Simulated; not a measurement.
Y2N (anti-CdI2 type, space group No. 164) at seven volumes, the unnamed program at the PBEsol level (PAW), shape and atoms relaxed at each. One row is withheld.

```tsv
V (Å³/atom)	P (GPa)
18.686	8.61
19.302	5.33
19.918	2.49
20.534	0.00
21.150	?
21.766	-3.94
22.383	-5.44
```

### Question
Fit the shown pressures and predict the withheld one.

### Answer
P = (3/2)B₀(x^(7/2) − x^(5/2))[1 + (3/4)(B′ − 4)(x − 1)] with x = (V₀/V)^(2/3). Least squares on the six rows gives V₀ = 20.539 Å³/atom, B₀ = 75.5 GPa, B′ = 3.99. At V = 21.150, x = 0.9806 and P = -2.09 GPa. The run itself gave -2.14 GPa.

Space group P-3m1 (anti-CdI2 type). A made-up cell: these elements were put on the sites of a structure type; neither database checked (COD, Materials Project) lists it. Its standing as an ambient phase is unchecked. The cell was relaxed with PBEsol under the symmetry of its start; of distortions, only those at the zone centre were tested. No spin polarisation was allowed.

Potentials: the earlier of the program's two PAW sets. The files were generated under PBE; for other functionals the program regenerates the frozen cores, and for LDA and PBEsol the local potential too.
